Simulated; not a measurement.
Consider the following.

Y$_{3}$Te$_{3}$N:
```xyz
28
Lattice="8.1323 0.0000 0.0000 0.0000 12.0167 0.0000 -2.8161 0.0000 8.1915" Properties=species:S:1:pos:R:3 pbc="T T T"
Y      2.4590     0.2778     7.0579
Y      2.8572    11.7390     1.1336
Y      1.4492     6.2862     5.2293
Y      3.8670     5.7306     2.9621
Y      4.5904     4.9574     6.5110
Y      0.7258     7.0593     1.6804
Y     -0.6823    10.9658     5.7762
Y      5.9985     1.0510     2.4153
Y      4.3996     8.5167     5.3510
Y      0.9166     3.5001     2.8405
Y     -0.4915     2.5083     6.9362
Y      5.8077     9.5084     1.2553
Te     4.6547    11.7555     4.7961
Te     0.6615     0.2612     3.3954
Te    -0.7465     5.7472     7.4911
Te     6.0627     6.2696     0.7004
Te     2.1917     3.2025     5.6437
Te     3.1245     8.8143     2.5478
Te     1.7164     9.2109     6.6435
Te     3.5998     2.8059     1.5480
Te     6.2863     3.6845     4.2378
Te    -0.9701     8.3322     3.9537
Te    -2.3782     9.6929     8.0495
Te     7.6944     2.3239     0.1420
N      3.7243     6.4263     5.1024
N      1.5919     5.5905     3.0891
N      0.1839     0.4179     7.1848
N      5.1323    11.5988     1.0067
```

This is the PBE-relaxed structure.

Task: All from PBE (plane waves, PAW), unless another level is named. Predict the band gap.

Result: 1.14 eV (direct).

Task: Next, the formation energy from the elements (no fitted shifts)?

Result: -1.52 eV/atom.

Task: Give the valence-band maximum.

Result: at Γ.

Space group P2_1/c. The workflow started from a Materials Project entry (that database holds measured and hypothetical structures alike); the Crystallography Open Database copy checked does not list it. Its standing as an ambient phase is unchecked. Symmetry was held in the PBE relaxation; whether a distortion lowers the energy is not shown. The run is not spin-polarised. The references are the lowest solids computed at this level, not always the standard phases (solids in place of the gases). Scalar-relativistic: spin–orbit coupling is off unless named, which matters more the heavier the elements.

Potentials: the later of the program's two PAW sets.
